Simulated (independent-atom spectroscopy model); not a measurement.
## Photoelectron survey of BaZnPF

Material: BaZnPF, density 5.137 g/cm³ (from a cell in the Crystallography Open Database). Simulated survey. Each area is atoms × Dirac-Hartree-Slater cross section × dipole angular factor (unpolarised light) × TPP-2M mean free path, with flat transmission and tabulated elemental binding energies, so there are no chemical shifts. The TPP-2M gap parameter is set to 0, which shortens the paths if the solid is an insulator. The tabulated P 2p energy lies about 5 eV above that of elemental phosphorus, near the values of phosphates. Listed are full shells bound by more than 14 eV, with kinetic energy above 150 eV and area above 1 % of the strongest (a doublet is listed only if both partners pass the cuts on binding and kinetic energy, and then whole if its stronger partner passes 1 %); Auger lines and the 2s levels of N, O and F are left out, and shallow levels are bands in real solids.

Conditions: photon energy 1486.7 eV, 54.7° between source and analyser.

```csv
binding energy (eV),assignment,relative intensity
14.8,Ba 5p3/2,2.7
17.0,Ba 5p1/2,1.4
30.3,Ba 5s,1.4
88.6,Zn 3p3/2,12.3
89.9,Ba 4d5/2,22.8
91.4,Zn 3p1/2,6.4
92.6,Ba 4d3/2,15.8
135.3,P 2p3/2,5.1
136.2,P 2p1/2,2.6
139.8,Zn 3s,6.7
178.6,Ba 4p3/2,17.1
189.3,P 2s,7.4
192.0,Ba 4p1/2,8.3
253.5,Ba 4s,6.8
685.4,F 1s,19.1
780.5,Ba 3d5/2,100.0
795.7,Ba 3d3/2,68.1
1021.8,Zn 2p3/2,55.4
1044.9,Zn 2p1/2,27.6
1063.0,Ba 3p3/2,32.9
1137.0,Ba 3p1/2,13.3
1196.2,Zn 2s,12.7
1293.0,Ba 3s,6.7
```
